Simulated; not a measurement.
# InSn2Te3: stable or not

The structure comes from a generated guess, relaxed at this level; another structure or a mixture of phases may lie lower.

Computed with an electronic-structure code, DFT PBE, scalar-relativistic, plane waves, PAW. The final run on the 6-atom cell used 420 eV, a Γ-centred 6×6×8 mesh, 0.10 eV smearing and no spin polarisation.

```
In Sn Te
1.0
     3.73280   -6.33085    0.00000
     3.73280    6.33085    0.00000
     0.00000    0.00000    5.49958
In Sn Te
1 2 3
Cartesian
  0.0000 0.0000 3.2728
  1.8805 0.0000 0.7866
  5.5851 0.0000 0.7866
  3.7328 -4.2532 5.3255
  3.7328 4.2532 5.3255
  3.7328 0.0000 3.9625
```

Formation energies are uncorrected and refer to the elements' standard structures at the same level. The references include grey tin.

**Question.** These tests were run: energy against the elements; phonons at Γ. What do they show?

**Answer.**

```csv
test,result
energy against the elements,−0.09 eV/atom
phonons at Γ,lowest optical mode 30 cm⁻¹
```

It fails none of these tests. Other phases of the system weren't compared here, so this isn't yet thermodynamic stability. Phonons away from Γ weren't computed.

No dispersion correction is applied, so the spacing and binding between layers, chains or molecules are poorly described. These runs have no spin–orbit coupling, which can matter for Te. An odd number of electrons in the primitive cell allows no gap without spin; a larger cell or a magnetic state could open one. The cell is a metal run without spin; a magnetic state may lie lower. The reference form of Te is held partly by dispersion forces, which this level lacks. The run for the phonons used a 6×6×8 k mesh and Fermi–Dirac smearing of 0.15 eV.

Wall time of the runs, where recorded: PBE single point (6 atoms), 21 s; PBE cell relaxation (3 runs, 6 atoms), 2 to 9.1 min each; PBE phonon run, 36 min. They ran on 4 threads of Intel Xeon at 2.5 GHz (Skylake/Cascade Lake). Launch command: `dft run input.yaml --threads 4 --pin off --max-ram 8192MiB --backend cpu --events-out ev --progress --plain --runs-dir out`. The times give a sense of scale, and aren't a controlled comparison. The hosts were shared, so the times are rough. The program was a development build.
